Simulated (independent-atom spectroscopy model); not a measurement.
X-ray reflectivity of Si / SiO₂

Simulated: specular X-ray reflectivity by Parratt recursion with Névot-Croce roughness and Henke factors; no beam divergence or background; θ is the grazing angle of incidence, not 2θ. Photon energy 8047.8 eV; layers from the top.

```
layer  density (g/cm³)  thickness (nm)  roughness of its top (nm)
   Si             2.14            2.13                       0.29
 SiO₂              2.2       substrate                       0.15
```

(θ (°), log₁₀ R): (0.100, -0.01), (0.150, -0.01), (0.200, -0.03), (0.250, -0.97), (0.300, -1.50), (0.350, -1.87), (0.400, -2.16), (0.450, -2.40), (0.500, -2.62), (0.550, -2.80), (0.600, -2.98), (0.650, -3.13), (0.700, -3.27), (0.750, -3.41), (0.800, -3.53), (0.850, -3.65), (0.900, -3.76), (0.950, -3.86), (1.000, -3.96), (1.050, -4.05), (1.100, -4.14), (1.150, -4.23), (1.200, -4.31), (1.250, -4.39), (1.300, -4.46), (1.350, -4.53), (1.400, -4.60), (1.450, -4.67), (1.500, -4.74), (1.550, -4.80), (1.600, -4.87), (1.650, -4.93), (1.700, -4.99), (1.750, -5.05), (1.800, -5.11), (1.850, -5.17), (1.900, -5.23), (1.950, -5.29), (2.000, -5.35), (2.050, -5.41)

The reflectivity stays below one half from 0.25° on. Away from its ends the grid shows no minima deeper than 0.02 in log₁₀ R, and log₁₀ R is -5.4 at 2.05°.
